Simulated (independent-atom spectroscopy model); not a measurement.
Peak areas are calculated for a homogeneous solid (computed cross sections, dipole angular factors, TPP-2M paths, tabulated binding energies of the elements, no chemical shifts). The TPP-2M gap parameter is set to 0, which shortens the paths if the solid is an insulator. Listed are full shells bound by more than 14 eV, with kinetic energy above 150 eV and area above 1 % of the strongest (a doublet is listed only if both partners pass the cuts on binding and kinetic energy, and then whole if its stronger partner passes 1 %); Auger lines and the 2s levels of N, O and F are left out, and shallow levels are bands in real solids. Conditions: photon energy 1486.7 eV, 60° between source and analyser; density 5.006 g/cm³.

Question: Which composition gives this spectrum?

```tsv
binding energy (eV)	relative intensity
16.8	3.2
19.3	1.6
29.2	11.2
29.8	7.7
34.3	1.6
72.6	6.9
102.5	25.0
105.3	17.3
117.8	10.2
120.8	31.4
124.9	16.3
180.1	16.0
196.0	18.3
205.8	8.8
274.7	7.3
836.0	100.0
853.0	67.8
1128.0	30.0
1209.0	11.5
1217.0	96.6
1248.1	46.1
```

In this model the signal per atom, relative to the largest, is 1.00 for the peak at 836.0, 0.483 for the peak at 1217.0, 0.0509 for the peak at 117.8.

A. LaAl₂Ge₂
B. La₂Al₃Ge
C. La₂AlGe₃
D. La₂AlGe

Answer: A. Assignments: 16.8 La 5p3/2, 19.3 La 5p1/2, 29.2 Ge 3d5/2, 29.8 Ge 3d3/2, 34.3 La 5s, 72.6 Al 2p, 102.5 La 4d5/2, 105.3 La 4d3/2, 117.8 Al 2s, 120.8 Ge 3p3/2, 124.9 Ge 3p1/2, 180.1 Ge 3s, 196.0 La 4p3/2, 205.8 La 4p1/2, 274.7 La 4s, 836.0 La 3d5/2, 853.0 La 3d3/2, 1128.0 La 3p3/2, 1209.0 La 3p1/2, 1217.0 Ge 2p3/2, 1248.1 Ge 2p1/2. Intensity over signal per atom gives La 100.0/1.00 ≈ 100, Ge 96.6/0.483 ≈ 200, Al 10.2/0.0509 ≈ 200, in the ratio 1 : 2 : 2.
